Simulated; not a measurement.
Input file for the unnamed code:

Unnamed-code input:
```yaml
crystal:
  lattice:
    - [2.8880647191, 0.0, 0.0]
    - [-1.4440323596, 2.5011374145, 0.0]
    - [0.0, 0.0, 4.5686741927]
  atoms:
    - { symbol: Ti, position: [0.3333333333, 0.6666666667, 0.75] }
    - { symbol: Ti, position: [0.6666666667, 0.3333333333, 0.25] }
kpoints:
  mp_grid: { grid: [16, 16, 9] }
  band_path:
    path:
      - [[0.0, 0.0, 0.0], [0.5, 0.0, 0.0], [0.3333333333, 0.3333333333, 0.0], [0.0, 0.0, 0.0], [0.0, 0.0, 0.5], [0.5, 0.0, 0.5], [0.3333333333, 0.3333333333, 0.5], [0.0, 0.0, 0.5]]  # Γ-M-K-Γ-A-L-H-A
      - [[0.5, 0.0, 0.5], [0.5, 0.0, 0.0]]  # L-M
      - [[0.3333333333, 0.3333333333, 0.5], [0.3333333333, 0.3333333333, 0.0]]  # H-K
    npoints: 12
basis: { xc_grid: 2 }
hamiltonian:
  xc: pbe
  dispersion: d3bj
  pseudopotentials: { kind: paw }
scf:
  n_extra_bands: 8
  convergence: { dr2_threshold: 0.0000000001 }
  occupations: { method: gaussian, width: 0.1 }
checkpoint: { write: metal.run }
output:
  forces: true
  stress: true
  eigenvalues: true
  cutoff_correction: 700 eV
  dos:
    e_range: [-15.0, 12.0]
    de: 0.05
    nscf_kmesh: { grid: [25, 25, 14] }
    projected: { site_lists: { cell: [Ti] } }
```

Output (shortened):

```
Pseudopotentials: kind: paw
Pseudopotential: Ti, paw, valence charge 12
Functional definition: PBE
Crystal: 2 atoms, lattice volume = 33.002 Å³
Basis set: ecut = 420 eV, 627 PW (Γ), exchange–correlation on 40×40×64 points (8 copies of the dense FFT grid, shifted against one another)
Bands: 20, of which v1, the nominal top of the filled ones, is band 12 counted from 1 (11 counted from 0)
Symmetry: 24 space group operations
Space group: P63/mmc (ITA 194), of the structure as read, at distance tolerance 3.2e-5 Å
k-points: 150 of 2304
Initial wavefunctions: pseudopotential atomic-orbital guess
Eigensolver: davidson
Functional: x = pbe(κ = 0.804, μ = 0.2195149727645171), c = pbe(β = 0.06672455060314922)
SCF iter   1: F=—  HF=-5000.575503 eV  |F-HF|=—  |Δ(HF+E_count)|=         —  Δρ=5.36e-3  dr2=4.36e-3  ethr=1.77e-3  ⟨swp⟩=4.5  Hψ=12649  notcnv=0
all-band conjugate gradients solve this SCF's bands
preconditioner: auto → none
SCF iter   2: F=—  HF=-5000.574484 eV  |F-HF|=—  |Δ(HF+E_count)|=   1.02e-3  Δρ=2.83e-3  dr2=1.39e-3  ethr=1.81e-5  ⟨swp⟩=1.0  Hψ=4200  notcnv=0
SCF iter   3: F=—  HF=-5000.574538 eV  |F-HF|=—  |Δ(HF+E_count)|=   5.46e-5  Δρ=2.99e-4  dr2=1.15e-5  ethr=5.78e-6  ⟨swp⟩=2.3  Hψ=3556  notcnv=0
SCF iter   4: F=—  HF=-5000.574514 eV  |F-HF|=—  |Δ(HF+E_count)|=   2.45e-5  Δρ=6.50e-5  dr2=9.79e-7  ethr=4.81e-8  ⟨swp⟩=2.1  Hψ=4260  notcnv=0
SCF iter   5: F=—  HF=-5000.574515 eV  |F-HF|=—  |Δ(HF+E_count)|=   1.03e-6  Δρ=7.89e-6  dr2=6.92e-9  ethr=4.08e-9  ⟨swp⟩=2.9  Hψ=4734  notcnv=0
SCF iter   6: F=-5000.574515 eV  HF=-5000.574515 eV  |F-HF|=1.00e-11  |Δ(HF+E_count)|=   7.12e-9  Δρ=3.89e-7  dr2=1.84e-11  ethr=1.00e-12  ⟨swp⟩=5.0  Hψ=12028  notcnv=0
SCF 1 converged in 6 iterations: F = -5000.574515 eV  dr2 = 1.84e-11
NSCF: frozen V_eff on 111 k-points
NSCF: frozen V_eff on 520 k-points
SCF converged after 6 iterations
Free energy (F): -5000.574515 eV
Harris-Foulkes:  -5000.574515 eV  (|F-HF|=1.00e-11)
Internal energy: -5000.565711 eV  (E = F + TS)
E sigma→0 (E₀):  -5000.570113 eV
Entropy (-TS):   -0.008803 eV (-4.402 meV/atom)
Estimated correction to a cutoff of 700 eV: -0.003051 eV
Fermi energy:    14.216186 eV
--- Per-component energies (eV) ---
  E_band       = -293.911190
  E_kinetic    = 547.551715
  E_local      = -1569.242397  (includes V_loc(G=0)·N_el)
  E_nonlocal   = 16.290030
  E_hartree    = 649.503472
  E_xc         = -195.850980
  E_vxc        = -245.118230  (∫ρ·V_xc dr)
  E_paw        = -2095.553537  (= ΣΔE_a)
  E_vpaw       = -342.399429  (= ΣTr[D̂ρ^β])
  E_aug_tail   = 0.000222  (compensation charges beyond the density's cutoff)
  E_ewald      = -2351.994510
  E_disp       = -1.269727  (pairwise vdW)
  E_smearing   = -0.008803  (= −TS)
  E_closure    = 0.000000  (closes the sum)
  Σ components = -5000.574515   (vs F -5000.574515, Δ=0.00e0)
  [band-id]    e_kinetic+e_local+e_nonlocal+2·e_hartree+e_vxc+e_vpaw+e_augmentation_tail = -293.911144   (vs E_band -293.911190, Δ=4.56e-5)
--- Forces (eV/Å), atoms counted from 1 ---
  atom   1  Ti     0.00000000     0.00000000     0.00000000
  atom   2  Ti     0.00000000     0.00000000     0.00000000
  max |Σ_I F_I| component: 1.11e-16 eV/Å
--- Stress (GPa, compression-positive) ---
        0.001608       0.000000       0.000000
        0.000000       0.001608       0.000000
        0.000000       0.000000       0.002256
  P = ⅓ Tr σ = 0.0018 GPa (0.018 kbar)
  The stress holds the Pulay correction. Without it, at fixed plane waves, as pw.x and ABINIT print it: P = -0.0146 GPa
  The stress includes an estimate of the error left by incomplete SCF convergence (largest component -0.0001 GPa).
--- Band table (eV; the first three rows and the last of 150) ---
  k-point 0: bands = ["-42.5196", "-42.3487", "-19.1913", "-18.4369", "-18.4369", "-18.3500", "-18.3182", "-18.3182", "7.9150", "11.3979", "15.0112", "15.0112", "15.1272", "15.1471", "15.5532", "15.5532", "15.9250", "15.9250", "17.5747", "17.5747"]
  k-point 1: bands = ["-42.5145", "-42.3539", "-19.1670", "-18.4333", "-18.4333", "-18.3766", "-18.3218", "-18.3218", "8.0246", "11.3563", "14.9321", "14.9560", "14.9560", "15.0846", "15.4907", "15.4907", "16.0528", "16.0528", "17.5835", "17.5835"]
  k-point 2: bands = ["-42.4998", "-42.3689", "-19.0968", "-18.4526", "-18.4231", "-18.4231", "-18.3321", "-18.3321", "8.3453", "11.1851", "14.5301", "14.8666", "14.8666", "14.9099", "15.3336", "15.3336", "16.3508", "16.3508", "17.5798", "17.5798"]
  k-point 149: bands = ["-42.3361", "-42.3338", "-18.9767", "-18.9717", "-18.7715", "-18.7255", "-18.4720", "-18.4642", "12.6864", "12.7458", "13.1741", "13.2540", "13.9873", "14.0564", "15.8627", "16.1323", "17.5569", "17.6365", "21.0175", "21.2048"]
  band table: 20 of 20 bands, residual norms ≤ 1.0e-3 eV
```

Cost: very roughly 21 core-seconds on shared cores.

Space group P6_3/mmc (hcp (Mg type)). The PBE+D3(BJ) relaxation kept the symmetry of its start. The run is not spin-polarised. The pairwise dispersion correction was not fitted to metals. Axis ratios of metals converge slowly with the k-mesh, so a and c are less sure than the volume.

Potentials: the later of the program's two PAW sets.

The unnamed code is a plane-wave DFT program.
